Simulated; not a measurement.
**What DFT gives for CuC**

```
CELL_PARAMETERS angstrom
3.33550 0.00000 0.00000
-1.66775 2.88863 0.00000
0.00000 0.00000 4.04877
ATOMIC_POSITIONS crystal
Cu 0.00000 0.00000 0.00000
Cu 0.00000 0.00000 0.50000
C 0.33333 0.66667 0.25000
C 0.66667 0.33333 0.75000
```

Single point with r2SCAN, no spin polarisation. Cutoff 500 eV, PAW datasets, 12×12×8 Γ-centred k mesh, gaussian filling (width 0.208 eV).

Stress: The pressure is 5.2 GPa (compression positive), so with the atoms held at these fractions the cell would first expand. The principal stresses -27.7, -27.7, 71.2 GPa differ, so its shape would change too.
Forces: The forces vanish by the symmetry of the sites.
Formation energy: 2.06 eV an atom against the elements' usual phases (free molecules for gases, crystals otherwise, with no correction for O₂ or N₂), so at this geometry it isn't bound against them. Relaxing would lower it.
Electronic structure: It is a metal, with about 1.9 states/eV a cell as the mean within 0.25 eV of the Fermi level, mostly C p (59 %) and Cu d (28 %).

Origin: a known structure type with other elements, at an estimated volume, so it need not be a known compound. Caveats: wide smearing.

Cost: the run behind this (4 atoms in its input) needed 14 s of wall time on 2 threads (processor not recorded). Launch command: `dft run input.yaml --threads 2 --pin off --max-ram 5120MiB --backend cpu --events-out ev --progress --plain --runs-dir out`. The program was a development build.
